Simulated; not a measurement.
KMgH₃:
```yaml
crystal:
  lattice:
    - [4.02360, 0.00000, 0.00000]
    - [0.00000, 4.02360, 0.00000]
    - [0.00000, 0.00000, 4.02360]
  atoms:
    - { symbol: H, position: [0.00000, 0.50000, 0.50000] }
    - { symbol: H, position: [0.50000, 0.00000, 0.50000] }
    - { symbol: H, position: [0.50000, 0.50000, 0.00000] }
    - { symbol: Mg, position: [0.50000, 0.50000, 0.50000] }
    - { symbol: K, position: [0.00000, 0.00000, 0.00000] }
```

Relaxed with PBE. Special points in fractions of this cell's reciprocal vectors: Γ (0.000, 0.000, 0.000); X (0.000, 0.500, 0.000); M (0.500, 0.500, 0.000); R (0.500, 0.500, 0.500).

Problem. List the band energies nearest the valence-band maximum at these points for PBE in a plane-wave PAW code.

Solution. In eV from the valence-band maximum; about four levels below and three above (degenerate sets whole), none deeper than 8.9 eV; points with the same levels are listed once.

| k | below | above |
|---|---|---|
| Γ | -5.42 -0.44 -0.44 | 5.87 5.87 5.87 |
| X | -3.78 -2.71 0.00 | 5.44 5.44 5.97 |
| M | -2.86 -1.90 -1.90 | 3.71 6.26 6.96 6.96 |
| R | -2.05 -2.05 -2.05 | 2.45 5.76 5.76 5.76 |

Space group Pm-3m (cubic perovskite). The workflow started from an entry of the Crystallography Open Database (COD). Its standing as an ambient phase is unchecked. The cell was relaxed with PBE under the symmetry of its start; its stability against distortions is not shown here.

Potentials: the later of the program's two PAW sets.
